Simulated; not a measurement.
MoPd:
Space group Cmcm (No. 63); a = 2.630 Å, b = 10.458 Å, c = 4.304 Å, α = β = γ = 90.00°

```csv
atom,site,symmetry,x,y,z
Mo,4c,m2m,0.0000,0.3269,0.2500
Pd,4c,m2m,0.0000,0.0694,0.2500
```
(The calculation used a cell of 4 atoms; values per cell refer to that cell.)

Relaxed at zero pressure with DFT-PBEsol with PAW potentials.

**Question.** The volume is lowered by 6 % and shape and atoms relax at that volume. What pressure results, and how do the axes share the change?

**Answer.** 18.3 GPa; a -1.9 %, b -2.3 %, c -1.9 %; the energy rises by 48 meV/atom.

**Question.** Give the new structure.

**Answer.** 
Space group Cmcm (No. 63); a = 2.580 Å, b = 10.215 Å, c = 4.223 Å, α = β = γ = 90.00°

```csv
atom,site,symmetry,x,y,z
Mo,4c,m2m,0.0000,0.3270,0.2500
Pd,4c,m2m,0.0000,0.0692,0.2500
```

The phase is kept; no other phase was compared at this pressure.

The start of the workflow was typed in or built on a structure type; neither database checked (COD, Materials Project) lists it. Whether it is the stable phase at ambient conditions was not checked. The PBEsol relaxation kept the symmetry of its start; its stability against distortions is not shown here. No spin polarisation was allowed. Axis ratios of metals converge slowly with the k-mesh, so a and c are less sure than the volume.

Potentials: the earlier of the program's two PAW sets. The files were generated under PBE; for other functionals the program regenerates the frozen cores, and for LDA and PBEsol the local potential too.
